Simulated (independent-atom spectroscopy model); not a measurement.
Simulated ion backscattering from a thin film (Rutherford cross sections with L'Ecuyer screening, mean atomic weights, no energy loss or resonances); ideal resolution, and atoms about as light as the ion give no peak. Conditions: 3 MeV ⁷Li ions, scattering angle 150°.

Question: Which composition gives this spectrum?

| energy (keV) | relative intensity |
| --- | --- |
| 1268 | 3.0 |
| 2345 | 100.0 |
| 2520 | 27.2 |

In this model the signal per atom, relative to the largest, is 0.0542 for the peak at 1268, 0.551 for the peak at 2345, 1.00 for the peak at 2520.

A. SmPPd
B. Sm₃P₆Pd₂₀
C. Sm₂P₂Pd₁₁
D. SmP₂Pd₂

Answer: B. Assignments: 1268 P, 2345 Pd, 2520 Sm. Intensity over signal per atom gives P 3.0/0.0542 ≈ 54, Pd 100.0/0.551 ≈ 180, Sm 27.2/1.00 ≈ 27, in the ratio 6 : 20 : 3.
